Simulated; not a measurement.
Problem. Each is relaxed and computed with LDA in a plane-wave PAW code. Which is the only one with a gap?
A) YB2, P6/mmm (Y on 1a, B on 2d)
B) YOF, R-3m (Y on 6c, O on 6c, F on 6c)
C) CaSi2, R-3m (Ca on 6c, Si on 6c, Si on 6c)
D) Ti2C, R-3m (Ti on 6c, C on 3b)

Solution. B, YOF, R-3m (Y on 6c, O on 6c, F on 6c). YOF: gap 4.96 eV; CaSi2: metal; Ti2C: metal; YB2: metal. Standing as an ambient phase not checked: YOF, R-3m (Y on 6c, O on 6c, F on 6c); CaSi2, R-3m (Ca on 6c, Si on 6c, Si on 6c); Ti2C, R-3m (Ti on 6c, C on 3b); YB2, P6/mmm (Y on 1a, B on 2d). All cells were relaxed under the symmetry of their starts (and spin orders); stability against distortions was not tested throughout. Rows with no word on spin ran without spin polarisation. Scalar-relativistic: spin–orbit coupling is off unless named, which matters more the heavier the elements.

Potentials: the later of the program's two PAW sets.
